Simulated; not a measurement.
Monolayer MnGe2N4 (MA2Z4 (octahedral core, outer Z over the far inner Z)-type, P-3m1 in the vacuum cell, 7 atoms) under equal strain ε along x and y, atoms relaxed, DFT-PBE with PAW potentials. Strained cells keep size and symmetry, so buckling is not allowed; words on stability below refer to the unstrained layer.

```csv
ε (%),tension xx (N/m),gap on the k-mesh (eV)
-4,-22.77,0.38
-2,-10.53,0.56
0,0.00,0.71
2,?,?
4,16.16,0.90
```

Q: Fit the shown tensions and predict the withheld one.

A: A parabola gives σ = 0.01 + 486.5ε + (-2072)ε² N/m, whose slope estimates C11 + C12. At ε = 0.02 that is 8.91 N/m. The run itself gave 8.86 N/m.

Q: Do the same for the gap, with a straight line.

A: E_g = 0.67 + (6.39)ε eV gives 0.80 eV. The run gave 0.83 eV.

The layer was typed in or built on a layer type; whether it exists free-standing was not checked. Symmetry was held in the PBE relaxation; its stability against distortions is not shown here. Spin order: ferromagnetic. In the unstrained layer, a second collinear order in a doubled cell, q = (1 0 0)/2, came out slightly lower in energy, so the ferromagnetic state used here is not the ground state. No Hubbard U is applied. Spin–orbit coupling is left out wherever it is not named.

Potentials: the later of the program's two PAW sets.
